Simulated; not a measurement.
# BaTe5H2: balancing the decomposition

Level of theory: DFT PBE, scalar-relativistic, plane waves, PAW. Settings: cutoff 420 eV, Γ-centred meshes spaced at most about 0.3 Å⁻¹, and about 0.25 Å⁻¹ or finer for metals (2π included), Gaussian smearing. No spin polarisation.

The zero of energy is the elements' standard structures at the same level (H₂ as a molecule); no fitted shifts are applied.

All energies are static (0 K, no zero-point motion). Spin–orbit coupling, which can matter for Te, is left out. The reference form of Te is held partly by dispersion forces, which this level lacks. With hydrogen, zero-point motion can shift formation energies by some tens of meV/atom.

A trial structure of BaTe5H2 (reached from: CeAl5Ni2 type (Immm); relaxed: space group Immm (No. 71), a = 5.396 Å, b = 7.285 Å, c = 11.154 Å) has a formation energy of -0.119 eV/atom. At its composition the lowest mixture among the elements and 4 reference phases computed alike (others may be missing) consists of these:

| phase | source | ΔE_f (eV/atom) |
| --- | --- | --- |
| Te (solid) | element | 0.000 |
| H2 (gas) | element | 0.000 |
| BaTe (Fm-3m) | COD | -1.820 |

Question: Write the balanced decomposition and find its energy per atom, per formula unit and per mole of formula units.

Answer: Balancing Ba, Te and H gives BaTe5H2 → 4 Te + H2 + BaTe. The left side holds 8 atoms, and the products take 4/8 (Te), 2/8 (H2) and 2/8 (BaTe) of them. The mixture therefore lies at 4/8 × (0.000) + 2/8 × (0.000) + 2/8 × (-1.820) = -0.455 eV/atom. The reaction energy is -0.455 − (-0.119) = -0.336 eV/atom. Times 8 atoms that is -2.688 eV per BaTe5H2, and times 96.485 it is -259 kJ per mole of BaTe5H2. Decomposition is downhill, so the trial structure is unstable against this mixture. Entropy of the gas would favour the products further at finite temperature.
